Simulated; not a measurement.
Os:
```xyz
2
Lattice="2.7286 0.0000 0.0000 -1.3643 2.3630 0.0000 0.0000 0.0000 4.3096" Properties=species:S:1:pos:R:3 pbc="T T T"
Os     0.0000     1.5753     3.2322
Os     1.3643     0.7877     1.0774
```

Relaxed with PBEsol. Special points in fractions of this cell's reciprocal vectors: Γ (0.000, 0.000, 0.000); M (0.500, 0.000, 0.000); K (0.333, 0.333, 0.000); A (0.000, 0.000, 0.500); L (0.500, 0.000, 0.500); H (0.333, 0.333, 0.500).

### Question
List the band energies nearest the Fermi level at these points for PBEsol (plane waves, PAW).

### Answer
In eV from the Fermi level; about four levels below and three above (degenerate sets whole), none deeper than 8.9 eV; … stands for higher levels left out; points with the same levels are listed once.

```csv
k,below,above
Γ,-2.30 -2.30 -1.63 -1.63 -0.05,…
M,-3.65 -3.00 -2.65 -1.95,2.03 2.60 2.74
K,-4.73 -3.53 -3.53 -1.41,1.46 1.46 2.06
A,-3.35 -3.35 -3.35 -3.35,…
L,-1.28 -1.28 -0.24 -0.24,2.37 2.37 …
H,-3.53 -3.53 -1.44 -1.44,1.60 1.60 …
```

Space group P6_3/mmc (hcp (Mg type)). Symmetry was held in the PBEsol relaxation. The run is not spin-polarised. Spin–orbit coupling is left out wherever it is not named.

Potentials: the earlier of the program's two PAW sets. The files were generated under PBE; for other functionals the program regenerates the frozen cores, and for LDA and PBEsol the local potential too.
